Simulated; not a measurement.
Input:

CaZrN2:
```yaml
crystal:
  lattice:
    - [1.65504, 0.95554, 5.59650]
    - [-1.65504, 0.95554, 5.59650]
    - [0.00000, -1.91108, 5.59650]
  atoms:
    - { symbol: Ca, position: [0.00000, 0.00000, 0.00000] }
    - { symbol: Zr, position: [0.50000, 0.50000, 0.50000] }
    - { symbol: N, position: [0.23827, 0.23827, 0.23827] }
    - { symbol: N, position: [0.76173, 0.76173, 0.76173] }
```

This is the r²SCAN-relaxed structure.

**Question.** All from DFT-r²SCAN with PAW potentials, unless another level is named. Predict the Bader charges.

**Answer.** Ca +1.43, Zr +2.31, N -1.87 e.

Space group R-3m. The workflow started from a Materials Project entry (that database holds measured and hypothetical structures alike); the Crystallography Open Database copy checked does not list it. Its standing as an ambient phase is unchecked. The cell was relaxed with r²SCAN under the symmetry of its start; whether a distortion lowers the energy is not shown. The run is not spin-polarised.

Potentials: the later of the program's two PAW sets.
